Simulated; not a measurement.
PbI2: computed property card

PbI₂:
Space group P6₃mc (No. 186); a = b = 4.6741 Å, c = 15.7161 Å, α = β = 90.00°, γ = 120.00°

| atom | site | symmetry | x | y | z |
|---|---|---|---|---|---|
| Pb | 2b | 3m. | 0.3333 | 0.6667 | 0.0000 |
| I | 2b | 3m. | 0.3333 | 0.6667 | 0.3817 |
| I | 2a | 3m. | 0.0000 | 0.0000 | 0.1183 |

Space group P6_3mc (No. 186); conventional cell a = b = 4.674 Å, c = 15.716 Å, α = β = 90.00°, γ = 120.00°.

Method: PBE in a plane-wave PAW code. Structure relaxed to zero pressure with the same functional. Other levels are named where they apply.

### Cell and energy

- Volume per atom = 49.56 Å³
- Density = 5.15 g/cm³
- Formation energy from the elements (no fitted shifts) = -0.67 eV/atom

### Electronic structure

- Band gap = 2.45 eV (indirect)
- Valence-band maximum = on the K–Γ line, 74 % of the way from K
- Conduction-band minimum = at Γ
- Smallest direct gap on the standard path = 2.56 eV
- Electron effective mass = 0.27, 0.27, 2.1 mₑ (principal values)
- Hole effective mass = 1.1, 5.1, 5.9 mₑ (principal values)

The workflow started from an entry of the Crystallography Open Database (COD), which files this formula under 4 space groups. It is not the phase usual at ambient conditions (space group No. 164). Symmetry was held in the PBE relaxation; whether a distortion lowers the energy is not shown. The volume lies over 15 % above that of the usual cell of this phase: another minimum, or an error of the functional. A crystal of weakly bound layers computed without a dispersion correction: the cell and the soft elastic constants depend strongly on that. The references are the lowest solids computed at this level, not always the standard phases. Scalar-relativistic: spin–orbit coupling is off unless named, which matters more the heavier the elements.

Potentials: the later of the program's two PAW sets.
